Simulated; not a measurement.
CaB$_{6}$ in space group Pm-3m (No. 221; Ca on 1a, B on 6f) at seven volumes, PBE in a plane-wave PAW code, atoms relaxed in a fixed cubic cell at each. One row is withheld.

```
V (Å³/atom)  P (GPa)
-----------  -------
9.277          16.63
9.583          10.29
9.889           4.80
10.195          0.01
10.501         -4.17
10.807             ?
11.112        -10.97
```

### Question
Fit the shown pressures and predict the withheld one.

### Answer
P = (3/2)B₀(x^(7/2) − x^(5/2))[1 + (3/4)(B′ − 4)(x − 1)] with x = (V₀/V)^(2/3). Least squares on the six rows gives V₀ = 10.195 Å³/atom, B₀ = 149 GPa, B′ = 3.59. At V = 10.807, x = 0.9619 and P = -7.82 GPa. The run itself gave -7.81 GPa.

Symmetry was held in the PBE relaxation.

Potentials: the later of the program's two PAW sets.
